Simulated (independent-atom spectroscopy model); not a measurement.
# X-ray reflectivity of PbS / BaTiO₃ / TiSi₂ / SiO₂

Calculated: specular X-ray reflectivity by Parratt recursion with Névot-Croce roughness and Henke factors; no beam divergence or background; θ is the grazing angle of incidence, not 2θ. Photon energy 8047.8 eV; layers from the top.

```csv
layer,density (g/cm³),thickness (nm),roughness of its top (nm)
PbS,7.59,2.44,0.81
BaTiO₃,5.99,28.6,0.36
TiSi₂,3.51,5.05,0.67
SiO₂,2.2,substrate,0.37
```

(θ (°), log₁₀ R): (0.080, -0.02), (0.110, -0.03), (0.140, -0.04), (0.170, -0.05), (0.200, -0.07), (0.230, -0.09), (0.260, -0.11), (0.290, -0.16), (0.320, -0.27), (0.350, -0.65), (0.380, -0.86), (0.410, -1.16), (0.440, -1.41), (0.470, -1.45), (0.500, -1.61), (0.530, -1.84), (0.560, -2.00), (0.590, -1.97), (0.620, -2.01), (0.650, -2.31), (0.680, -2.54), (0.710, -2.32), (0.740, -2.32), (0.770, -2.70), (0.800, -3.04), (0.830, -2.66), (0.860, -2.62), (0.890, -2.99), (0.920, -3.51), (0.950, -3.06), (0.980, -2.95), (1.010, -3.25), (1.040, -3.84), (1.070, -3.52), (1.100, -3.35), (1.130, -3.56), (1.160, -4.03), (1.190, -3.99), (1.220, -3.84), (1.250, -3.98), (1.280, -4.24), (1.310, -4.29), (1.340, -4.37), (1.370, -4.61), (1.400, -4.59), (1.430, -4.48), (1.460, -4.69), (1.490, -5.57), (1.520, -5.15), (1.550, -4.72), (1.580, -4.84), (1.610, -5.62), (1.640, -5.70), (1.670, -5.06), (1.700, -5.08), (1.730, -5.50), (1.760, -5.71), (1.790, -5.42), (1.820, -5.46), (1.850, -5.76)

The reflectivity stays below one half from 0.35° on. Away from its ends the grid shows 10 minima deeper than 0.02 in log₁₀ R, and log₁₀ R is -5.8 at 1.85°.
